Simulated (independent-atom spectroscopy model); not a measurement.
# PrNi₂B₂C: ion backscattering

Material: PrNi₂B₂C, density 7.088 g/cm³ (from a DFT-relaxed cell). Calculated for a thin film: kinematic factor at the mean atomic weight, Rutherford cross section in the laboratory frame with L'Ecuyer screening, area = atoms × cross section. Energy loss, isotope splitting and nuclear resonances are left out, resolution is ideal, and atoms about as light as the ion give no peak.

Conditions: 2 MeV ⁴He ions, scattering angle 165°.

```
energy (keV)  assignment  relative intensity  kinematic factor  cross section (b/sr)
         433           B                 1.1            0.2166                0.0252
         512           C                0.83            0.2559                0.0384
        1529          Ni                45.0            0.7645                  1.04
        1789          Pr               100.0            0.8943                  4.61
```
